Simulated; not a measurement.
Input file for the program:

Input:
```yaml
crystal:
  lattice:
    - [0.0, 4.1161, 4.5305]
    - [2.4269, 0.0, 4.5305]
    - [2.4269, 4.1161, 0.0]
  atoms:
    - { symbol: Ga, position: [0.07906, 0.42094, 0.07906] }
    - { symbol: Ga, position: [0.42094, 0.07906, 0.42094] }
    - { symbol: Ga, position: [0.17094, 0.82906, 0.17094] }
    - { symbol: Ga, position: [0.82906, 0.17094, 0.82906] }
    - { symbol: Mo, position: [0.75, 0.75, 0.75] }
    - { symbol: Mo, position: [0.5, 0.5, 0.5] }
kpoints:
  mp_grid: { grid: [9, 9, 9] }
basis: { xc_grid: 2 }
hamiltonian:
  xc: pbesol
  pseudopotentials: { paw: { folder: ./paw }, kind: paw }
scf:
  occupations: { method: gaussian, width: 0.1 }
relax:
  f_tol: 0.02
  max_steps: 150
  cell: {}
output: { eigenvalues: true }
```

Output (shortened):

```
Pseudopotential: Ga, paw, valence charge 13
Pseudopotential: Mo, paw, valence charge 14
Functional definition: PBEsol
Crystal: 6 atoms, lattice volume = 90.514 Å³
Basis set: ecut = 420 eV, 1727 PW (Γ), exchange–correlation on 90×72×64 points (8 copies of the dense FFT grid, shifted against one another)
Bands: 48, of which v1, the nominal top of the filled ones, is band 40 counted from 1 (39 counted from 0)
Symmetry: 8 space group operations
Space group: Fddd (ITA 70), of the structure as read, at distance tolerance 4.5e-5 Å
k-points: 125 of 729
SCF 1 converged in 9 iterations: F = -24768.556108 eV  dr2 = 5.35e-8
relax step   1: F+E_penalty+E_count = -24768.55610786 eV  Δ(F+E_penalty+E_count) = +0.000e0 eV  max|allowed force component| = 2.743e-1 eV/Å  Δτ_max = 0.0000 Å  P = -2.114 GPa  Ω = 90.514 Å³  (9 SCF iters, dr2 threshold 1.00e-7 eV, accepted)
Crystal: 6 atoms, lattice volume = 88.932 Å³
Basis set: ecut = 420 eV, 1711 PW (Γ), exchange–correlation on 90×72×64 points (8 copies of the dense FFT grid, shifted against one another)
SCF 2 converged in 6 iterations: F = -24768.666610 eV  dr2 = 4.06e-7
relax step   2: F+E_penalty+E_count = -24768.66661023 eV  Δ(F+E_penalty+E_count) = -1.105e-1 eV  max|allowed force component| = 4.221e-2 eV/Å  Δτ_max = 0.0247 Å  P = +1.547 GPa  Ω = 88.932 Å³  energy of the carried Pulay correction = +4.415e-4 eV  (6 SCF …
Crystal: 6 atoms, lattice volume = 89.755 Å³
Basis set: ecut = 420 eV, 1743 PW (Γ), exchange–correlation on 90×72×64 points (8 copies of the dense FFT grid, shifted against one another)
SCF 3 converged in 6 iterations: F = -24768.679225 eV  dr2 = 4.22e-8
relax step   3: F+E_penalty+E_count = -24768.67922540 eV  Δ(F+E_penalty+E_count) = -1.262e-2 eV  max|allowed force component| = 2.773e-2 eV/Å  Δτ_max = 0.0027 Å  P = -0.445 GPa  Ω = 89.755 Å³  energy of the carried Pulay correction = +2.108e-4 eV  (6 SCF …
Crystal: 6 atoms, lattice volume = 89.557 Å³
Basis set: ecut = 420 eV, 1735 PW (Γ), exchange–correlation on 90×72×64 points (8 copies of the dense FFT grid, shifted against one another)
SCF 4 converged in 6 iterations: F = -24768.679825 eV  dr2 = 8.37e-9
relax step   4: F+E_penalty+E_count = -24768.67982504 eV  Δ(F+E_penalty+E_count) = -5.996e-4 eV  max|allowed force component| = 4.052e-3 eV/Å  Δτ_max = 0.0044 Å  P = -0.122 GPa  Ω = 89.557 Å³  energy of the carried Pulay correction = +2.660e-4 eV  (6 SCF …
Crystal: 6 atoms, lattice volume = 89.488 Å³
SCF 5 converged in 6 iterations: F = -24768.679961 eV  dr2 = 3.10e-10
relax step   5: F+E_penalty+E_count = -24768.67996066 eV  Δ(F+E_penalty+E_count) = -1.356e-4 eV  max|allowed force component| = 1.663e-3 eV/Å  Δτ_max = 0.0001 Å  P = +0.021 GPa  Ω = 89.488 Å³  energy of the carried Pulay correction = +2.852e-4 eV  (6 SCF …
Crystal: 6 atoms, lattice volume = 89.505 Å³
SCF 6 converged in 6 iterations: F = -24768.679963 eV  dr2 = 1.80e-11
relax step   6: F+E_penalty+E_count = -24768.67996261 eV  Δ(F+E_penalty+E_count) = -1.952e-6 eV  max|allowed force component| = 1.775e-4 eV/Å  Δτ_max = 0.0003 Å  P = -0.004 GPa  Ω = 89.505 Å³  energy of the carried Pulay correction = +2.805e-4 eV  (6 SCF …
Crystal: 6 atoms, lattice volume = 89.505 Å³
Basis set: ecut = 420 eV, 1735 PW (Γ), exchange–correlation on 90×72×72 points (8 copies of the dense FFT grid, shifted against one another)
SCF 7 converged in 6 iterations: F = -24768.679666 eV  dr2 = 3.76e-12
relax step   7: F+E_penalty+E_count = -24768.67966575 eV  Δ(F+E_penalty+E_count) = +2.969e-4 eV  max|allowed force component| = 1.626e-4 eV/Å  Δτ_max = 0.0000 Å  P = -0.006 GPa  Ω = 89.505 Å³  stress off target by 1.02e-2 GPa  SCF on the basis re-selected at …
SCF converged after 6 iterations
Free energy (F): -24768.679666 eV
Harris-Foulkes:  -24768.679666 eV  (|F-HF|=0.00e0)
Internal energy: -24768.667416 eV  (E = F + TS)
E sigma→0 (E₀):  -24768.673541 eV
Entropy (-TS):   -0.012249 eV (-2.042 meV/atom)
Fermi energy:    15.222342 eV
--- Per-component energies (eV) ---
  E_band       = -81.866640
  E_kinetic    = 1297.197114
  E_local      = -5864.337695  (includes V_loc(G=0)·N_el)
  E_nonlocal   = -69.820629
  E_hartree    = 3581.399914
  E_xc         = -606.631269
  E_vxc        = -668.911090  (∫ρ·V_xc dr)
  E_paw        = -14110.799133  (= ΣΔE_a)
  E_vpaw       = -1938.793477  (= ΣTr[D̂ρ^β])
  E_aug_tail   = -0.000730  (compensation charges beyond the density's cutoff)
  E_ewald      = -8999.545506
  E_core_change = 3.870516  (= ΣΔE_core)
  E_smearing   = -0.012249  (= −TS)
  E_closure    =  0.000000  (closes the sum)
  Σ components = -24768.679666   (vs F -24768.679666, Δ=0.00e0)
--- Forces (eV/Å), atoms counted from 1 ---
  atom   1  Ga     0.00000000    -0.00016257     0.00000000
  atom   2  Ga     0.00000000     0.00016257     0.00000000
  atom   3  Ga     0.00000000     0.00016257     0.00000000
  atom   4  Ga     0.00000000    -0.00016257     0.00000000
  atom   5  Mo     0.00000000     0.00000000     0.00000000
  atom   6  Mo     0.00000000     0.00000000     0.00000000
  max |Σ_I F_I| component: 8.67e-19 eV/Å
--- Stress (GPa, compression-positive) ---
       -0.010245       0.000000       0.000000
        0.000000      -0.006607       0.000000
        0.000000       0.000000      -0.002063
  P = ⅓ Tr σ = -0.0063 GPa (-0.063 kbar)
--- Band table (eV; the first three rows and the last of 125) ---
  k-point 0: bands = ["-45.1270", "-45.1000", "-19.3636", "-19.3329", "-19.2135", "-19.2102", "-19.2043", "-19.1882", "0.8344", "0.8771", "0.9061", "0.9578", "1.0294", "1.0327", "1.0705", "1.0950", "1.1190", "1.1227", "1.1361", "1.1558", "1.1654", "1.1671", …
  k-point 1: bands = ["-45.1263", "-45.1006", "-19.3626", "-19.3323", "-19.2252", "-19.2079", "-19.1980", "-19.1883", "0.8339", "0.8858", "0.8903", "0.9839", "1.0094", "1.0221", "1.0636", "1.0924", "1.1064", "1.1149", "1.1230", "1.1557", "1.1658", "1.1723", …
  k-point 2: bands = ["-45.1246", "-45.1022", "-19.3613", "-19.3288", "-19.2432", "-19.2052", "-19.1928", "-19.1870", "0.8348", "0.8741", "0.9135", "0.9671", "0.9883", "1.0139", "1.0470", "1.0689", "1.0955", "1.1146", "1.1259", "1.1539", "1.1754", "1.1863", …
  k-point 124: bands = ["-45.1137", "-45.1129", "-19.3135", "-19.3036", "-19.2857", "-19.2753", "-19.1751", "-19.1742", "0.8414", "0.8478", "0.9750", "0.9771", "1.0201", "1.0281", "1.0570", "1.0672", "1.0903", "1.1071", "1.1420", "1.1524", "1.1540", "1.1609", …
--- Relaxed structure (6 steps of the walk, 6 accepted, 1 SCFs on fresh bases) ---
  F+E_penalty+E_count = -24768.67966575 eV   max|allowed force component| = 1.626e-4 eV/Å   (the final SCF, on the basis selected at the relaxed cell)
  cell:  # Å, volume = 89.5052 Å³
    - [0.0, 4.138018438883015, 4.383446968942265]
    - [2.4672332986617547, 0.0, 4.383446968942265]
    - [2.4672332986617547, 4.138018438883015, 0.0]
  atoms:
    - { symbol: Ga, position: [0.08288106200073361, 0.41711893799926636, 0.08288106200073364] }
    - { symbol: Ga, position: [0.4171189379992664, 0.08288106200073359, 0.41711893799926636] }
    - { symbol: Ga, position: [0.1671189379992663, 0.8328810620007336, 0.16711893799926658] }
    - { symbol: Ga, position: [0.8328810620007336, 0.16711893799926636, 0.8328810620007339] }
    - { symbol: Mo, position: [0.7500000000000001, 0.7499999999999999, 0.7500000000000004] }
    - { symbol: Mo, position: [0.5, 0.5, 0.5] }
```

Cost: very roughly 4 core-minutes on shared cores.

The start of the workflow was typed in or built on a structure type; neither database checked (COD, Materials Project) lists it. Its standing as an ambient phase is unchecked. The cell was relaxed with PBEsol under the symmetry of its start; whether a distortion lowers the energy is not shown. No spin polarisation was allowed. Scalar-relativistic: spin–orbit coupling is off unless named, which matters more the heavier the elements.

Potentials: the earlier of the program's two PAW sets. The files were generated under PBE; for other functionals the program regenerates the frozen cores, and for LDA and PBEsol the local potential too.

The program is a plane-wave DFT code.
